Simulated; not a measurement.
**RbAs2Rh2: course of a relaxation**

Level of theory: DFT PBEsol, scalar-relativistic, plane waves, PAW. (420 eV cutoff, 12×12×12 k-mesh, Gaussian smearing of 0.10 eV, no spin polarisation)

What was changed in KP2Rh2: K → Rb, P → As on all its sites, cell and atoms relaxed.

A cell with an odd number of electrons and no spin polarisation is a metal by construction and may be lower with spin.

Command:

```bash
dft run input.yaml --threads 1 --pin off --max-ram 2560MiB --backend cpu --events-out ev --progress --plain --runs-dir out
```

Input:

```yaml
crystal:
  lattice:
    - [-2.0169327696, 2.0169327696, 6.7077550917]
    - [2.0169327696, -2.0169327696, 6.7077550917]
    - [2.0169327696, 2.0169327696, -6.7077550917]
  atoms:
    - { symbol: Rb, position: [0.0, 0.0, 0.0] }
    - { symbol: As, position: [0.348556539, 0.348556539, 0.0] }
    - { symbol: As, position: [0.651443461, 0.651443461, 0.0] }
    - { symbol: Rh, position: [0.75, 0.25, 0.5] }
    - { symbol: Rh, position: [0.25, 0.75, 0.5] }
basis:
  ecutwfc: 420
kpoints:
  mp_grid: { grid: [12, 12, 12] }
hamiltonian:
  xc: pbesol
scf:
  occupations: { method: gaussian, width: 0.1 }
output:
  forces: true
  stress: true
  eigenvalues: true
relax:
  adjacent_minimum: "off"
  f_tol: 0.01
  max_steps: 60
  cell: { stress_tol: 0.1 }
```

F is the free energy. Steps run on the plane waves of an earlier cell, but the last one, and at times one on the way, on a freshly chosen basis, so a repeated geometry can differ a little in energy.

Steps:

| step | F − F(1) (eV) | largest force component (eV/Å) | V (Å³/atom) | P (GPa) |
| --- | --- | --- | --- | --- |
| 1 | 0.0000 | 0.329 | 21.830 | 0.21 |
| 2 | -0.0295 | 0.093 | 21.630 | 0.17 |
| 3 | -0.0328 | 0.019 | 21.803 | 0.11 |
| 4 | -0.0332 | 0.001 | 21.908 | 0.00 |
| 5 | -0.0333 | 0.001 | 21.908 | 0.00 |

Relaxed structure:

```xyz
5
Lattice="-1.9888 1.9888 6.9236 1.9888 -1.9888 6.9236 1.9888 1.9888 -6.9236" Properties=species:S:1:pos:R:3 pbc="T T T"
Rb    0.0000    0.0000    0.0000
As    0.0000    0.0000    4.8368
As    0.0000    0.0000    9.0104
Rh    0.0000    1.9888    3.4618
Rh    1.9888    0.0000    3.4618
```

It takes space group I4/mmm (No. 139, tetragonal). Conventional cell: a = 3.978 Å, b = 3.978 Å, c = 13.847 Å, α = 90.00°, β = 90.00°, γ = 90.00°. Rb (site symmetry 4/mmm) is surrounded by 8 As at 3.50 Å and 4 Rb at 3.98 Å and 8 Rh at 3.99 Å. Around As (site symmetry 4mm) lie 4 Rh at 2.42 Å. Rh (site symmetry -4m2) is surrounded by 4 As at 2.42 Å.

The run converged. Time: 3.8 min on 1 thread of Arm Neoverse V1, on a shared host, peak memory 0.78 GiB.